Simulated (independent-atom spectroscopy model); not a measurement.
X-ray reflectivity of TiSi₂ / SrTiO₃

Model calculation of the specular X-ray reflectivity by Parratt recursion with Névot-Croce roughness and Henke factors; no beam divergence or background; θ is the grazing angle of incidence, not 2θ. Photon energy 8047.8 eV; layers from the top.

```
 layer  density (g/cm³)  thickness (nm)  roughness of its top (nm)
 TiSi₂             3.49            1.81                       0.57
SrTiO₃             5.12       substrate                       0.24
```

(θ (°), log₁₀ R): (0.100, -0.01), (0.150, -0.02), (0.200, -0.03), (0.250, -0.06), (0.300, -0.13), (0.350, -0.87), (0.400, -1.34), (0.450, -1.68), (0.500, -1.97), (0.550, -2.22), (0.600, -2.46), (0.650, -2.67), (0.700, -2.88), (0.750, -3.09), (0.800, -3.29), (0.850, -3.48), (0.900, -3.68), (0.950, -3.89), (1.000, -4.09), (1.050, -4.30), (1.100, -4.51), (1.150, -4.72), (1.200, -4.91), (1.250, -5.07), (1.300, -5.18), (1.350, -5.24), (1.400, -5.25), (1.450, -5.24), (1.500, -5.22), (1.550, -5.20), (1.600, -5.19), (1.650, -5.18), (1.700, -5.18), (1.750, -5.19), (1.800, -5.21), (1.850, -5.23), (1.900, -5.26), (1.950, -5.29), (2.000, -5.32), (2.050, -5.37), (2.100, -5.41), (2.150, -5.46), (2.200, -5.51), (2.250, -5.57), (2.300, -5.63), (2.350, -5.69), (2.400, -5.75), (2.450, -5.82), (2.500, -5.89), (2.550, -5.96), (2.600, -6.03), (2.650, -6.11), (2.700, -6.18), (2.750, -6.26), (2.800, -6.34), (2.850, -6.42), (2.900, -6.49), (2.950, -6.57), (3.000, -6.64), (3.050, -6.71)

The reflectivity stays below one half from 0.35° on. Away from its ends the grid shows 1 minimum deeper than 0.02 in log₁₀ R, and log₁₀ R is -6.7 at 3.05°.
